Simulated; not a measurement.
**Question.** Each is relaxed and computed with DFT-LDA with PAW potentials. Which is the only metal?
A) Ga2BiAs, R3m (Ga on 3a, Ga on 3a, Bi on 3a, As on 3a)
B) InGaP2, R3m (In on 3a, Ga on 3a, P on 3a, P on 3a)
C) GaSe, P6_3/mmc (Ga on 4f, Se on 4f)
D) GaAs, wurtzite

**Answer.** A, Ga2BiAs, R3m (Ga on 3a, Ga on 3a, Bi on 3a, As on 3a). Ga2BiAs: metal; InGaP2: gap 0.68 eV (direct); GaSe: gap 0.85 eV (direct); GaAs: gap 0.50 eV (direct). Not the usual ambient phase: GaAs, wurtzite. Standing as an ambient phase not checked: Ga2BiAs, R3m (Ga on 3a, Ga on 3a, Bi on 3a, As on 3a); InGaP2, R3m (In on 3a, Ga on 3a, P on 3a, P on 3a). Weakly bound layers, chains or molecules computed without a dispersion correction, so cells and soft constants are ill determined: GaSe, P6_3/mmc (Ga on 4f, Se on 4f). Perhaps ordered models of mixed-site phases: InGaP2, R3m (In on 3a, Ga on 3a, P on 3a, P on 3a). All cells were relaxed under the symmetry of their starts (and spin orders); stability against distortions was not tested throughout. Spin–orbit coupling is left out wherever it is not named.

Potentials: the later of the program's two PAW sets.
